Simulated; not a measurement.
## Cu3GeS3Br, single run

Launch command:

```bash
dft run input.yaml --threads 1 --pin off --max-ram 2560MiB --backend cpu --events-out ev --progress --plain --runs-dir out
```

Input:

```yaml
crystal:
  lattice:
    - [3.560792, 2.055824, 3.354737]
    - [-3.560792, 2.055824, 3.354737]
    - [0.0, -4.111648, 3.354737]
  atoms:
    - { symbol: Ge, position: [0.25, 0.25, 0.25] }
    - { symbol: Br, position: [0.5691, 0.5691, 0.5691] }
    - { symbol: Cu, position: [0.7684, 0.1991, 0.7684] }
    - { symbol: Cu, position: [0.7684, 0.7684, 0.1991] }
    - { symbol: Cu, position: [0.1991, 0.7684, 0.7684] }
    - { symbol: S, position: [0.9734, 0.4641, 0.9734] }
    - { symbol: S, position: [0.9734, 0.9734, 0.4641] }
    - { symbol: S, position: [0.4641, 0.9734, 0.9734] }
  symmetry: { tolerance: 0.0003 }
kpoints:
  mp_grid: { grid: [2, 2, 2], shift: [0, 0, 0] }
magnetization:
  spin_polarized: false
scf:
  occupations: { method: fermi_dirac, width: 0.1292 }
hamiltonian:
  pseudopotentials: { kind: paw }
  xc: pbe
basis:
  ecutwfc: 420
  xc_grid: 2
output:
  forces: true
  stress: true
  eigenvalues: true
```

Origin of the cell: a known structure type with other elements, at an estimated volume, so it need not be a known compound.

Output (shortened):

```
SCF iter   1: F=—  HF=-29661.132307 eV  Δρ=2.91e-3  dr2=1.41e-2  defer=4
SCF iter   2: F=—  HF=-29661.130056 eV  Δρ=1.68e-3  dr2=3.77e-3  defer=4
SCF iter   3: F=—  HF=-29661.129539 eV  Δρ=1.09e-3  dr2=1.66e-3  defer=4
SCF iter   4: F=—  HF=-29661.129168 eV  Δρ=4.55e-4  dr2=5.53e-4  defer=4
[… 2 lines left out …]
SCF iter   7: F=—  HF=-29661.129263 eV  Δρ=3.07e-5  dr2=3.26e-6  defer=4
SCF iter   8: F=—  HF=-29661.129262 eV  Δρ=2.41e-5  dr2=1.32e-6  defer=4
SCF iter   9: F=—  HF=-29661.129262 eV  Δρ=1.71e-5  dr2=7.28e-7  defer=4
SCF iter  10: F=-29661.129262 eV  HF=-29661.129262 eV  Δρ=3.20e-6  dr2=1.70e-8
SCF 1 converged in 10 iterations: F = -29661.129262 eV  dr2 = 1.70e-8
SCF converged after 10 iterations
Free energy (F): -29661.129262 eV
Harris-Foulkes:  -29661.129262 eV  (|F-HF|=6.24e-9)
Internal energy: -29660.833835 eV  (E = F + TS)
E sigma→0 (E₀):  -29660.981548 eV
Entropy (-TS):   -0.295427 eV (-36.928 meV/atom)
[… 20 lines left out …]
  atom   4  Cu     0.000000     0.431549     0.062351
  atom   5  Cu    -0.373733    -0.215775     0.062351
  atom   6  S      0.273962    -0.158172     0.269861
  atom   7  S      0.000000     0.316344     0.269861
  atom   8  S     -0.273962    -0.158172     0.269861
  max |Σ_I F_I| component: 1.90e-5 eV/Å
--- Stress (GPa, compression-positive) ---
        9.661025      -0.000000       0.000000
       -0.000000       9.661025       0.000000
        0.000000      -0.000000       3.777925
  P = ⅓ Tr σ = 7.7000 GPa (77.000 kbar)
```

Caveats: no moments, though an odd count or open d shells may carry them; settings drawn outside the advised range, so the result may not be the system's; the k mesh is coarse if the cell is a metal.

The run took 3.2 s on 1 thread of Arm Neoverse V1, on a shared host, peak memory 0.39 GiB, from the program's own first density.
